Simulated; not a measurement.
ZrZnN: competing structures

Theory: DFT PBE, scalar-relativistic, plane waves, PAW. Settings: cutoff 420 eV, Γ-centred meshes spaced at most about 0.3 Å⁻¹, and about 0.25 Å⁻¹ or finer for metals (2π included), Gaussian smearing. No spin polarisation.

Energies over the elements count from the elements' standard structures at the same level (N₂ as a molecule), with no fitted energy shifts.

Temperature and zero-point effects are left out. Larger cells and other orderings weren't all tried, so the list isn't exhaustive.

Invented guesses were relaxed alike, and ends that match in structure were merged. ΔE counts from the first row. Coordination counts N atoms around Zn and Zr (those within 1.25 times the shortest such distance or 1.15 times the sum of covalent radii, 1.27 where that leaves under three; the shortest distance is added where it exceeds 1.18 times the sum of covalent radii). The ends were matched against large subsets of the Crystallography Open Database and the Materials Project, so a missing match doesn't prove that a structure is unreported.

```csv
#,reached from,type and space group,atoms,Å³/atom,coordination,ΔE (meV/atom),gap on mesh (eV),in databases
1,TaMoN type (P4/nmm),P4/nmm (No. 129),6,13.3,"Zr 5, Zn 1",0,0.00,no match
2,TaBeB type (P-6m2),P-6m2 (No. 187),3,17.5,"Zr 3, Zn 6 from 3.1 Å",436,0.00,no match
3,random cell,P-6m2 (No. 187),3,21.6,"Zr 3, Zn 6 from 3.6 Å",510,0.00,no match
4,random cell,P4/mmm (No. 123),3,14.4,"Zr 2, Zn 4",682,0.00,no match
5,SrCuSi type (P-6m2),P-6m2 (No. 187),3,13.7,"Zr 6, Zn 3",1125,0.00,no match
6,random cell,P6mm (No. 183),3,21.8,"Zr 1, Zn 1",1607,0.00,no match
7,random cell,P4mm (No. 99),3,23.1,"Zr 1, Zn 1",1698,0.00,no match
```

The lowest: Space group P4/nmm (No. 129), tetragonal, a = 3.254 Å, c = 7.532 Å. Zr is surrounded by 5 N at 2.25–2.30 Å, 5 Zn at 3.13–3.18 Å and 8 Zr at 3.20–3.25 Å; Zn is surrounded by 1 N at 2.09 Å, 4 Zn at 2.53 Å and 5 Zr at 3.13–3.18 Å; around N lie 1 Zn at 2.09 Å and 5 Zr at 2.25–2.30 Å. Its energy over the elements is −0.93 eV/atom. A negative formation energy is needed for stability but isn't enough: competing phases decide. An observed structure of this formula, if there is one, may be missing.

```
Zr Zn N
1.0
     3.25402    0.00000    0.00000
     0.00000    3.25402    0.00000
     0.00000    0.00000    7.53171
Zr Zn N
2 2 2
Cartesian
  0.0000 1.6270 2.6559
  1.6270 0.0000 4.8758
  0.0000 1.6270 7.0035
  1.6270 0.0000 0.5282
  0.0000 1.6270 4.9094
  1.6270 0.0000 2.6223
```

The second: Space group P-6m2 (No. 187), hexagonal, a = 3.583 Å, c = 4.724 Å. Around Zr lie 3 N at 2.07 Å, 6 Zn at 3.14 Å and 6 Zr at 3.58 Å; Zn has 6 N at 3.14 Å, 6 Zr at 3.14 Å and 6 Zn at 3.58 Å; around N lie 3 Zr at 2.07 Å and 6 Zn at 3.14 Å. Counting N atoms around Zn and Zr, the first has Zr 5, Zn 1 and the second has Zr 3, Zn 6 from 3.1 Å. Cells relaxed within their symmetry can be saddle points. Some structure types and database cells were kept out of the candidates from the start, so a known form may be missing.
